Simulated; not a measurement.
MoSe₂ in space group P6_3/mmc (No. 194; Se on 4f, Mo on 2c) at seven volumes, plane-wave PAW PBE+D3(BJ), shape and atoms relaxed at each. One row is withheld.

```json
[
 {"V (Å³/atom)": "17.963", "P (GPa)": "?", "gap on the k-mesh (eV)": "?"},
 {"V (Å³/atom)": "18.555", "P (GPa)": "3.93", "gap on the k-mesh (eV)": "0.55"},
 {"V (Å³/atom)": "19.147", "P (GPa)": "1.66", "gap on the k-mesh (eV)": "0.66"},
 {"V (Å³/atom)": "19.739", "P (GPa)": "0.00", "gap on the k-mesh (eV)": "0.77"},
 {"V (Å³/atom)": "20.332", "P (GPa)": "-1.17", "gap on the k-mesh (eV)": "0.88"},
 {"V (Å³/atom)": "20.924", "P (GPa)": "-1.92", "gap on the k-mesh (eV)": "0.99"},
 {"V (Å³/atom)": "21.516", "P (GPa)": "-2.32", "gap on the k-mesh (eV)": "1.10"}
]
```

Problem. Fit the shown pressures and predict the withheld one.

Solution. P = (3/2)B₀(x^(7/2) − x^(5/2))[1 + (3/4)(B′ − 4)(x − 1)] with x = (V₀/V)^(2/3). Least squares on the six rows gives V₀ = 19.735 Å³/atom, B₀ = 46.1 GPa, B′ = 11.21. At V = 17.963, x = 1.0647 and P = 7.07 GPa. The run itself gave 6.86 GPa.

Problem. Do the same for the gap.

Solution. A parabola in y = ln(V/V₀) gives E_g = 0.77 + (3.7)y + (2)y² eV; at y = -0.0941 that is 0.44 eV. The run gave 0.44 eV.

The PBE+D3(BJ) relaxation kept the symmetry of its start; phonons on a q-mesh show no instability. No spin polarisation was allowed. Scalar-relativistic: spin–orbit coupling is off unless named, which matters more the heavier the elements.

Potentials: the later of the program's two PAW sets.
